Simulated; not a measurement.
MgSe (rock salt, Fm-3m), a = 5.508 Å, b = 5.508 Å, c = 5.508 Å, α = 90.00°, β = 90.00°, γ = 90.00°; the cell used has 2 atoms.

Relaxed with PBE. Independent-particle spectrum: no excitons, no local fields, no scissors shift; 0.1 eV broadening; ε₁ of the summed bands alone.

Question: Tabulate the dielectric function from DFT-PBE with PAW potentials.

Answer: 

```tsv
E (eV)	ε₁ xx	ε₂ xx
0.0	7.11	0.00
0.3	7.12	0.00
0.6	7.19	0.00
0.9	7.29	0.00
1.2	7.45	0.00
1.5	7.67	0.00
1.8	7.97	0.00
2.1	8.41	0.00
2.4	9.20	0.14
2.7	9.66	0.70
3.0	10.22	0.95
3.3	11.30	1.15
3.6	13.16	2.76
3.9	13.86	4.59
4.2	15.48	6.89
4.5	13.85	13.66
4.8	10.34	15.31
5.1	7.38	19.28
5.4	-4.12	14.44
5.7	-1.94	8.16
6.0	1.63	7.06
6.3	2.31	9.23
6.6	0.88	12.14
6.9	-2.19	10.75
7.2	-3.77	9.57
7.5	-4.14	7.29
7.8	-4.92	6.45
8.1	-4.45	4.57
8.4	-3.85	3.73
8.7	-3.33	3.33
9.0	-3.11	2.92
9.3	-2.78	2.52
9.6	-2.55	2.39
9.9	-2.48	2.20
10.2	-2.47	1.81
10.5	-2.17	1.47
10.8	-1.92	1.31
11.1	-1.81	1.23
11.4	-1.66	1.01
11.7	-1.48	0.92
12.0	-1.38	0.78
```

Question: From ε at 3.9 eV (xx: 13.86 + 4.59i), find n, k, the normal reflectivity and the absorption coefficient.

Answer: n = 3.77, k = 0.608, R = 35 %, α = 2kE/ħc = 240000 cm⁻¹.

With all bands, ε∞ without local fields is 7.15. DFPT, with local fields, gives 6.62.

The PBE relaxation kept the symmetry of its start; phonons on a q-mesh show no instability. Scalar-relativistic: spin–orbit coupling is off unless named, which matters more the heavier the elements.

Potentials: the later of the program's two PAW sets.
